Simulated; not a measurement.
CdTe (rock salt)

```cif
data_Cd4Te4
_chemical_formula_sum 'Cd4 Te4'
_space_group_name_H-M_alt 'Fm-3m'
_space_group_IT_number 225
_space_group_name_Hall '-F 4 2 3'
_cell_length_a 5.99907
_cell_length_b 5.99907
_cell_length_c 5.99907
_cell_angle_alpha 90.000
_cell_angle_beta 90.000
_cell_angle_gamma 90.000
loop_
_atom_site_label
_atom_site_type_symbol
_atom_site_symmetry_multiplicity
_atom_site_Wyckoff_symbol
_atom_site_fract_x
_atom_site_fract_y
_atom_site_fract_z
_atom_site_occupancy
Cd1 Cd 4 a 0.00000 0.00000 0.00000 1
Te1 Te 4 b 0.50000 0.50000 0.50000 1
```
(The calculation used a cell of 2 atoms; values per cell refer to that cell.)

The cubic crystal is stretched along [111] and shrunk across it; the ratio is the stretch along the axis over the stretch across it, 1 for the crystal above. The volume and the fractional atomic positions are held.

These are PBEsol (plane waves to 420 eV, PAW, scalar-relativistic) values and carry that method's errors. E is the zero-smearing estimate. Stress and pressure are positive under compression. Meshes differ from point to point; differences under 0.01 eV/atom mean nothing. k meshes: 12×12×12, 13×13×13, 14×14×14. σ∥ − σ⊥ is the stress along the axis minus that across it. CdTe was relaxed with its symmetry unable to fall. Spin-orbit coupling is left out, though Te is heavy. This is one of several known forms of CdTe; the measured ambient cells at hand have space group No. 216. ΔE is measured from the cubic cell at ratio 1.

```tsv
ratio	ΔE (eV/atom)	P (GPa)	σ∥ − σ⊥ (GPa)
0.440	0.36	-1.9	0.2
0.497	0.36	-3.0	0.0
0.500	0.36	-3.0	0.0
0.554	0.35	-2.6	1.5
0.611	0.32	-1.8	4.5
0.669	0.26	-1.0	8.2
0.726	0.18	-0.6	8.6
0.783	0.11	-0.4	7.6
0.840	0.06	-0.2	5.7
0.897	0.02	-0.1	3.6
0.954	0.00	0.0	1.5
1.000	0.00	0.0	0.0
1.011	0.00	0.0	-0.4
1.069	0.01	0.0	-2.4
1.126	0.03	-0.1	-4.7
1.183	0.06	-0.2	-6.8
1.240	0.10	-0.3	-9.1
```

Read from the data:

- Starting structure (ratio 1) on this path: an energy minimum
- Structure at ratio 1/2: CsCl type, Pm-3m (No. 221)
- Energy at ratio 1/2 relative to ratio 1: 0.36 eV/atom

(Under strain, the slope of the energy per volume gives the stress and its curvature an elastic modulus.)
